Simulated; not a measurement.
TiO2:
```cif
data_O16Ti8
_chemical_formula_sum 'Ti8 O16'
_space_group_name_H-M_alt 'Pbca'
_space_group_IT_number 61
_space_group_name_Hall '-P 2ac 2ab'
_cell_length_a 5.07616
_cell_length_b 9.08829
_cell_length_c 5.38920
_cell_angle_alpha 90.000
_cell_angle_beta 90.000
_cell_angle_gamma 90.000
loop_
_atom_site_label
_atom_site_type_symbol
_atom_site_symmetry_multiplicity
_atom_site_Wyckoff_symbol
_atom_site_fract_x
_atom_site_fract_y
_atom_site_fract_z
_atom_site_occupancy
Ti1 Ti 8 c 0.13847 0.37109 0.40329 1
O1 O 8 c 0.31495 0.48962 0.14836 1
O2 O 8 c 0.46520 0.26987 0.39064 1
```

Relaxed at zero pressure with DFT-LDA with PAW potentials.

The volume is raised by 6 % and shape and atoms relax at that volume. What pressure results, and how do the axes share the change?

-11.6 GPa; a 1.9 %, b 1.8 %, c 2.1 %; the energy rises by 24 meV/atom.

The gap sampled on the k-mesh is 2.32 eV before. And after?

2.38 eV.

Give the new structure.


Space group Pbca (No. 61); a = 5.175 Å, b = 9.255 Å, c = 5.503 Å, α = 90.00°, β = 90.00°, γ = 90.00°

```
atom  site  symmetry       x       y       z
----  ----  --------  ------  ------  ------
Ti      8c         1  0.1361  0.3710  0.4083
O       8c         1  0.3195  0.4881  0.1461
O       8c         1  0.4648  0.2712  0.3940
```

The phase is kept; no other phase was compared at this pressure.

Symmetry was held in the LDA relaxation; phonons of the zero-pressure cell on a 2×1×2 q-mesh show no instability, and none were run for the expanded cell. No spin polarisation was allowed.

Potentials: the later of the program's two PAW sets.
